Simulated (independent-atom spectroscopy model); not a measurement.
# X-ray fluorescence of Nd₆Mg₂₃C

Material: Nd₆Mg₂₃C, density 3.221 g/cm³ (from a DFT-relaxed cell). Calculated with the Sherman equation for a thick sample under monochromatic light: primary fluorescence only, ideal detector. Only a fixed set of main lines is modelled (Kα, Kβ; from Sc Lℓ, Lη, Lα, Lβ1-4,6,15, Lγ1-3; from Gd Mα and Mβ, which are rough), and Siegbahn partners within 80 eV are merged at their weighted mean. Lines under 1 keV or 0.3 % are left out.

Input settings:

```yaml
task: "xrf"
elements: ["Nd", "Mg", "C"]
counts: [6, 23, 1]
density: 3.221   # g/cm^3
photon_energy: 30.0   # keV
incidence_angle: 30   # deg
take_off_angle: 60   # deg
```

Conditions: 30 keV photons, incidence 30°, take-off 60° from the surface.

| energy (keV) | assignment | relative intensity | depth (μm) |
| --- | --- | --- | --- |
| 4.633 | Nd Lℓ | 2.9 | 8.6 |
| 5.146 | Nd Lη | 1.6 | 11 |
| 5.228 | Nd Lα1,2 | 100.0 | 12 |
| 5.722 | Nd Lβ1 | 76.6 | 14 |
| 5.723 | Nd Lβ4 | 21.2 | 14 |
| 5.829 | Nd Lβ3 | 33.0 | 15 |
| 5.893 | Nd Lβ6 | 1.2 | 15 |
| 6.090 | Nd Lβ2,15 | 23.9 | 17 |
| 6.604 | Nd Lγ1 | 8.2 | 9.1 |
| 6.894 | Nd Lγ2,3 | 6.7 | 7.8 |

The depth is the 1/e sampling depth of each line in this geometry.

No peak is listed for Mg, C: its lines are not excited, lie outside the range or fall under the cut.
